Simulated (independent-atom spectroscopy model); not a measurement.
Model calculation of the refractive index n = 1 − δ + i β from Henke atomic scattering factors, independent atoms; the tables cover 30 eV to 30 keV.

The intended calculation: InSnTe₂, density 6.503 g/cm³, photon energy 1486.7 eV.

Task: This was typed. What does the program do?

```yaml
formula: InSnTe2
density: 6503   # g/cm3
photon_energy: 1486.7   # eV
```

Result: It runs and returns δ = 4.473e-01, β = 1.489e-01. The density was typed in kg/m³, 1000 times too large, and δ and β scale with it. The sound input gives δ = 4.473e-04 and β = 1.489e-04.
